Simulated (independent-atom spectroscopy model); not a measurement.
Simulated for a thin foil from relativistic binary-encounter-Bethe cross sections with tabulated yields, Coster-Kronig feeding and branching; no absorption or detector response. Only a fixed set of main lines is modelled (Kα, Kβ; from Sc Lℓ, Lη, Lα, Lβ1-4,6,15, Lγ1-3; from Gd Mα and Mβ, which are rough), and Siegbahn partners within 80 eV are merged at their weighted mean. Lines under 0.5 % are left out. Conditions: 80 keV beam, spectrum up to 20 keV.

**Question.** Which composition gives this spectrum?

```
energy (keV)  relative intensity
       0.678                0.96
       0.776                11.0
       0.791                 3.1
       0.866                0.60
       0.957                 5.2
       0.984                 2.1
       1.098               100.0
       1.125                45.5
       1.193                 5.6
       1.582                43.8
       1.633                12.2
       6.753                0.91
       6.925                11.0
       7.649                 1.5
       7.650                20.3
       8.607                 1.6
       8.709                 8.6
       8.847                 2.1
       9.048                 3.5
       9.243                73.5
      10.144                 1.5
      10.263                10.3
      10.490                0.94
```

In this model the signal per atom, relative to the largest, is 0.501 for the peak at 6.925, 0.571 for the peak at 1.098, 1.00 for the peak at 1.582.

A. Lu₂Ga₈Co
B. Lu₃Ga₅Co
C. Lu₂Ga₉Co₃
D. LuGa₅Co

**Answer.** A. Assignments: 0.678 Co Lℓ, 0.776 Co Lα1,2, 0.791 Co Lβ1, 0.866 Co Lβ3,4, 0.957 Ga Lℓ, 0.984 Ga Lη, 1.098 Ga Lα1,2, 1.125 Ga Lβ1, 1.193 Ga Lβ3,4, 1.582 Lu Mα1,2, 1.633 Lu Mβ, 6.753 Lu Lℓ, 6.925 Co Kα1,2, 7.649 Co Kβ1,3, 7.650 Lu Lα1,2, 8.607 Lu Lβ4, 8.709 Lu Lβ1, 8.847 Lu Lβ3, 9.048 Lu Lβ2,15, 9.243 Ga Kα1,2, 10.144 Lu Lγ1, 10.263 Ga Kβ1,3, 10.490 Lu Lγ2,3. Intensity over signal per atom gives Co 11.0/0.501 ≈ 22, Ga 100.0/0.571 ≈ 180, Lu 43.8/1.00 ≈ 44, in the ratio 1 : 8 : 2.
